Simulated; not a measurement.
Hf:
```
Hf
1.0
    2.91580     0.00000     0.00000
   -1.45790     2.52516     0.00000
    0.00000     0.00000    26.00000
Hf
1
Cartesian
  0.00000   0.00000  13.00000
```
The run is spin-polarised and ferromagnetic, with a small moment (about 0.25 μB) pointing up on the Hf atom.
Free-standing layer in the xy plane with vacuum along z and no interaction between images.

Relaxed with r²SCAN+D4. Special points in fractions of this cell's reciprocal vectors: Γ (0.000, 0.000, 0.000); M (0.500, 0.000, 0.000); K (0.333, 0.333, 0.000).

### Question
List the band energies nearest the Fermi level at these points for DFT-r²SCAN+D4 with PAW potentials.

### Answer
In eV from the Fermi level; about four levels below and three above (degenerate sets whole), none deeper than 8.9 eV; … stands for higher levels left out; points with the same levels are listed once.

| k | below | above |
|---|---|---|
| Γ ↑ | -5.88 -0.26 -0.05 | 2.02 2.02 … |
| M ↑ | -2.93 -1.26 | 2.65 2.74 4.26 |
| K ↑ | – | 0.28 0.28 0.39 0.39 |
| Γ ↓ | -5.67 | 0.10 0.58 2.07 2.07 |
| M ↓ | -2.86 -0.96 | 2.95 2.95 4.39 |
| K ↓ | – | 0.39 0.39 0.65 0.65 |

Space group P6/mmm (flat triangular-type). The layer was typed in or built on a layer type; whether it exists free-standing was not checked. It is flat by the symmetry kept. The r²SCAN+D4 relaxation kept the symmetry of its start; its stability against distortions is not shown here. Spin order of the final state: ferromagnetic, the only order run, not a proven ground state. The cell computed holds one magnetic atom, so no antiferromagnetic order was within reach. Other orbital occupations within this spin state were not tried. The pairwise dispersion correction was not fitted to metals. Scalar-relativistic: spin–orbit coupling is off unless named, which matters more the heavier the elements.

Potentials: the later of the program's two PAW sets.
